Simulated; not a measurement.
GeAs in space group C2/m (No. 12; Pearson symbol mS24) at seven volumes, DFT-LDA with PAW potentials, shape and atoms relaxed at each. One row is withheld.

```json
[
 {"V (Å³/atom)": "19.821", "P (GPa)": "5.59"},
 {"V (Å³/atom)": "20.475", "P (GPa)": "3.26"},
 {"V (Å³/atom)": "21.128", "P (GPa)": "1.41"},
 {"V (Å³/atom)": "21.782", "P (GPa)": "0.00"},
 {"V (Å³/atom)": "22.435", "P (GPa)": "-1.03"},
 {"V (Å³/atom)": "23.089", "P (GPa)": "-1.68"},
 {"V (Å³/atom)": "23.742", "P (GPa)": "?"}
]
```

Question: Fit the shown pressures and predict the withheld one.

Answer: P = (3/2)B₀(x^(7/2) − x^(5/2))[1 + (3/4)(B′ − 4)(x − 1)] with x = (V₀/V)^(2/3). Least squares on the six rows gives V₀ = 21.795 Å³/atom, B₀ = 39.0 GPa, B′ = 9.14. At V = 23.742, x = 0.9446 and P = -2.21 GPa. The run itself gave -1.99 GPa.

The start of the workflow was built by putting Ge and As on the sites of the GeP structure type. The cell was relaxed with LDA under the symmetry of its start; its stability against distortions is not shown here. The volume moved by -23 % from the start of the relaxation. A crystal of weakly bound layers computed without a dispersion correction: the cell and the soft elastic constants depend strongly on that.

Potentials: the earlier of the program's two PAW sets. The files were generated under PBE; for other functionals the program regenerates the frozen cores, and for LDA and PBEsol the local potential too.
